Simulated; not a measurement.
A starting guess for GaRu3C:

```
CELL_PARAMETERS angstrom
      4.03240     0.00000     0.00000
      0.00000     4.03240     0.00000
      0.00000     0.00000     4.03240
ATOMIC_POSITIONS crystal
  Ga 0.00000 0.00000 0.00000
  Ru 0.00000 0.50000 0.50000
  Ru 0.50000 0.00000 0.50000
  Ru 0.50000 0.50000 0.00000
  C  0.50000 0.50000 0.50000
```

Problem. What pressure does plane-wave PAW PBE find here?

Solution. -2.3 GPa.

Problem. Cell and atoms are relaxed under the start's symmetry. What changes?

Solution. The volume shrinks by 1.0 % and the energy changes by -1 meV/atom; space group Pm-3m. Structure at the end of this first relaxation, on a coarse k-mesh:
```
CELL_PARAMETERS angstrom
      4.01957     0.00000     0.00000
      0.00000     4.01957     0.00000
      0.00000     0.00000     4.01957
ATOMIC_POSITIONS crystal
  Ga 0.00000 0.00000 0.00000
  Ru 0.00000 0.50000 0.50000
  Ru 0.50000 0.00000 0.50000
  Ru 0.50000 0.50000 0.00000
  C  0.50000 0.50000 0.50000
```

The start of the workflow was typed in or built on a structure type; neither database checked (COD, Materials Project) lists it. Its standing as an ambient phase is unchecked. The PBE relaxation kept the symmetry of its start; whether a distortion lowers the energy is not shown. The run is not spin-polarised.

Potentials: the later of the program's two PAW sets.
